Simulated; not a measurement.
Consider the following.

GaRh3C:
```cif
data_CGaRh3
_chemical_formula_sum 'Ga1 Rh3 C1'
_space_group_name_H-M_alt 'P 1'
_space_group_IT_number 1
_cell_length_a 4.01431
_cell_length_b 4.01431
_cell_length_c 4.01431
_cell_angle_alpha 90.000
_cell_angle_beta 90.000
_cell_angle_gamma 90.000
loop_
_space_group_symop_operation_xyz
  'x, y, z'
loop_
_atom_site_label
_atom_site_type_symbol
_atom_site_fract_x
_atom_site_fract_y
_atom_site_fract_z
_atom_site_occupancy
Ga1 Ga 0.00000 0.00000 0.00000 1
Rh1 Rh 0.00000 0.50000 0.50000 1
Rh2 Rh 0.50000 0.00000 0.50000 1
Rh3 Rh 0.50000 0.50000 0.00000 1
C1 C 0.50000 0.50000 0.50000 1
```

This is the r²SCAN-relaxed structure.

Task: All from the unnamed program at the r²SCAN level (PAW), unless another level is named. Give the Young's modulus.

Result: 218 GPa.

Task: Give the elastic constants (relaxed ions, GPa).

Result: C11 = 390, C12 = 163, C44 = 64.2.

Space group Pm-3m (anti-perovskite). The start of the workflow was typed in or built on a structure type; neither database checked (COD, Materials Project) lists it. Whether it is the stable phase at ambient conditions was not checked. The cell was relaxed with r²SCAN under the symmetry of its start; whether a distortion lowers the energy is not shown. No spin polarisation was allowed. As this level gives no gap, shear constants depend on the k-mesh and smearing (Fermi–Dirac, 0.1 eV here).

Potentials: the earlier of the program's two PAW sets. The files were generated under PBE; for other functionals the program regenerates the frozen cores, and for LDA and PBEsol the local potential too.
